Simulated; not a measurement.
Relaxed bulk AcS, space group Fm-3m (No. 225):

```
Ac S
1.0
     0.00000    3.04536    3.04536
     3.04536    0.00000    3.04536
     3.04536    3.04536    0.00000
Ac S
1 1
Direct
  0.50000 0.50000 0.50000
  0.00000 0.00000 0.00000
```

Miller indices refer to the conventional cell of Fm-3m (No. 225), a = 6.091 Å, b = 6.091 Å, c = 6.091 Å, α = 90.00°, β = 90.00°, γ = 90.00°.

The (100) slab of 4 planes, 9.1 Å thick with 15 Å of vacuum as cut; outer planes AcS (top) and AcS (bottom).

Theory: DFT PBE, scalar-relativistic, plane waves, PAW. Settings: cutoff 600 eV, Γ-centred mesh 8×8×1 on the computed 8-atom cell, Gaussian smearing of 0.10 eV; no spin polarisation. A dipole correction removes the field between periodic images along c.

Results for the relaxed slab:

- Surface energy (mean of both faces): 0.57 J/m²
- Work function: 1.92 eV

Relaxation lowers the energy by 0.078 J/m² a face; the largest move is 0.158 Å.

```tsv
plane (bottom to top)	atoms	spacing to next, bulk (Å)	relaxed (Å)	change (%)	rumpling (Å)
1	AcS	3.045	3.023	-0.7	0.258
2	AcS	3.045	3.030	-0.5	0.026
3	AcS	3.045	3.023	-0.7	0.026
4	AcS				0.258
```

Slabs this thin can still miss converged surface energies by a few hundredths of a J/m² and work functions by about a tenth of an eV.

Spin-orbit coupling is left out, which matters for the bands of heavy elements. Spin polarisation was left out, and a magnetic state may lie lower. The rocksalt structure is a prototype's; whether AcS takes it wasn't checked. The electron density reaches far into the vacuum, where a semilocal potential decays too fast, so work functions are less certain.

γ = (E_slab − N·E_bulk)/2A = 1.310 eV / (2 × 18.55 Å²) = 35.3 meV/Å² = 0.57 J/m², with N = 8 atoms. The cut crosses 2 bonds a cell (neighbours within 10 % of the shortest distances), so each costs 0.65 eV on this count. The top plane, flat in the bulk, buckles with S 0.26 Å above Ac: the anion outward, the common sense of rumpling on ionic faces.

Wall times, where recorded: PBE single point (3 runs, 2 to 8 atoms), 10 s to 2.1 min each; PBE relaxation (8 atoms), 7 min. They ran on 2 threads of Arm Neoverse N1. Launch command: `dft run input.yaml --threads 2 --pin off --max-ram 5632MiB --backend cpu --events-out ev --progress --plain --runs-dir out`. Each time covers all that its run computed. The hosts were shared with other jobs. The program was a development build.
